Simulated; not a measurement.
MgO:
```xyz
2
Lattice="0.0000 2.1269 2.1269 2.1269 0.0000 2.1269 2.1269 2.1269 0.0000" Properties=species:S:1:pos:R:3 pbc="T T T"
Mg     0.0000     0.0000     0.0000
O      2.1269     2.1269     2.1269
```

Relaxed with PBE.

Give charges and volumes of the independent atoms from Bader basins, PBE (plane waves, PAW).



| atom | Bader charge (e) | Bader volume (Å³) |
|---|---|---|
| Mg1 | +1.72 | 4.7 |
| O2 | -1.72 | 14.6 |

Space group Fm-3m (rock salt). The cell was relaxed with PBE under the symmetry of its start; phonons on a q-mesh show no instability. The volume moved by -31 % from the start of the relaxation, a tenorite-type cell that turned into rock salt.

Potentials: the later of the program's two PAW sets.
